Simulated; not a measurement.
VN (rock salt)

```
VN
1.0
    0.00000     2.05846     2.05846
    2.05846     0.00000     2.05846
    2.05846     2.05846     0.00000
N V
1 1
Direct
  0.00000   0.00000   0.00000
  0.50000   0.50000   0.50000
```

In this cell atom 2 (V, nearest neighbour N at 2.058 Å; its periodic images, 2.9 Å or more away, move with it) is moved by s towards the nearest neighbour, unit vector (-1.000, 0.000, 0.000); all other atoms and the cell stay fixed.

Method: PBE (plane waves to 420 eV, PAW, scalar-relativistic). k mesh 16×16×16 (Γ-centred), Fermi-Dirac smearing 0.05 eV. The energy includes the smearing's −TS. Left out: 2 of 11 points, with atoms too close for the PAW data. With partly filled bands, energies and forces of such displacements shift with the k mesh and the smearing. The PAW data are the program's earlier set. VN is run without spin polarisation. VN was relaxed with its symmetry unable to fall. The zero of ΔE is the undisplaced structure. The last digit holds for this mesh only.

```csv
s (Å),ΔE (meV/cell)
-0.328,444.1
-0.246,213.6
-0.164,82.1
-0.082,withheld
0.000,0.0
0.082,withheld
0.164,82.1
0.246,213.6
0.328,444.1
```

**Question.** Fit an even polynomial form (powers 2, 4, 6) to the given rows and predict ΔE at s = 0.082.

**Answer.** Least squares on the 7 given rows: ΔE = (2641)·s² + (15800)·s⁴ + (-18360)·s⁶, in meV/cell with s in Å; root-mean-square residual 0.02 meV/cell. At 0.082 the fit gives 18.5 meV/cell; the calculation gives 17.9 meV/cell, so the interpolation is off by 0.6 (+3.4 %). The quadratic term alone would give 17.8 meV/cell.

(A displaced cell: forces are minus the slopes of the energy, force constants its curvatures, and phonons follow from these.)
